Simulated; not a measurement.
Mo₂CO₂:
```xyz
5
Lattice="3.0779 0.0000 0.0000 -1.5389 2.6655 0.0000 0.0000 0.0000 35.0000" Properties=species:S:1:pos:R:3 pbc="T T F"
O      0.0000     1.7770    15.2836
Mo     1.5389     0.8885    16.3883
C      0.0000     0.0000    17.5000
Mo     0.0000     1.7770    18.6117
O      1.5389     0.8885    19.7164
```
Free-standing layer in the xy plane with vacuum along z and no interaction between images.

Relaxed with r²SCAN+D4.

### Question
All from DFT-r²SCAN+D4 with PAW potentials, unless another level is named. Give the electronic character.

### Answer
metallic.

### Question
Next, the gap with spin–orbit coupling?

### Answer
none.

### Question
And the work function?

### Answer
6.44 eV.

Space group P-3m1 (M2XT2 MXene (fcc sites)-type). The layer was typed in or built on a layer type; whether it exists free-standing was not checked. Symmetry was held in the r²SCAN+D4 relaxation; its stability against distortions is not shown here. No spin polarisation was allowed. No Hubbard U is applied. Spin–orbit coupling is left out wherever it is not named.

Potentials: the later of the program's two PAW sets.
